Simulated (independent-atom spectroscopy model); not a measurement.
Line intensities are computed for a thin foil, without absorption or detector efficiency. Only a fixed set of main lines is modelled (Kα, Kβ; from Sc Lℓ, Lη, Lα, Lβ1-4,6,15, Lγ1-3; from Gd Mα and Mβ, which are rough), and Siegbahn partners within 80 eV are merged at their weighted mean. Lines under 0.5 % are left out. Conditions: 200 keV beam, spectrum up to 10 keV.

Question: Which composition gives this spectrum?

| energy (keV) | relative intensity |
| --- | --- |
| 0.392 | 40.9 |
| 1.902 | 3.8 |
| 1.996 | 1.1 |
| 2.166 | 100.0 |
| 2.257 | 35.9 |
| 2.312 | 0.64 |
| 2.329 | 8.1 |
| 2.367 | 2.4 |
| 2.462 | 0.89 |
| 2.664 | 1.2 |

In this model the signal per atom, relative to the largest, is 0.409 for the peak at 0.392, 1.00 for the peak at 2.166.

A. NbN
B. Nb₂N₃
C. Nb₃N₅
D. Nb₂N

Answer: A. Assignments: 0.392 N Kα1,2, 1.902 Nb Lℓ, 1.996 Nb Lη, 2.166 Nb Lα1,2, 2.257 Nb Lβ1, 2.312 Nb Lβ6, 2.329 Nb Lβ3,4, 2.367 Nb Lβ2,15, 2.462 Nb Lγ1, 2.664 Nb Lγ2,3. Intensity over signal per atom gives N 40.9/0.409 ≈ 100, Nb 100.0/1.00 ≈ 100, in the ratio 1 : 1.
